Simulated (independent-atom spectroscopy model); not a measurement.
Angle-resolved photoemission from 0.34 nm ZnO on SiO₂

Model calculation of the angle-resolved photoelectron peak ratio of a uniform film on a substrate, with effective attenuation lengths from TPP-2M inelastic mean free paths (nominal band gaps) corrected for elastic scattering by the single-scattering albedo, Dirac-Hartree-Slater cross sections, magic-angle geometry in the dipole approximation. Angles are from the surface normal. Film ZnO (5.49 g/cm³) on SiO₂ (2.2 g/cm³), photon energy 1486.7 eV, peaks Zn 2p3/2 (film) and Si 2s (substrate).

Attenuation lengths: 0.887 nm for the film peak in the film, 2.12 nm for the substrate peak in the film and 3.46 nm in the substrate.

The ratio is R = R∞·[1 − exp(−d/(L_f cos θ))]/exp(−d/(L_s cos θ)), with L_f and L_s the first two lengths and R∞ = 9.348 the ratio of the bulk signals, which holds the third.

| emission angle (°) | film/substrate ratio |
| --- | --- |
| 0 | 3.50 |
| 10 | 3.55 |
| 20 | 3.72 |
| 30 | 4.03 |
| 40 | 4.54 |
| 45 | 4.91 |
| 50 | 5.39 |
| 55 | 6.03 |
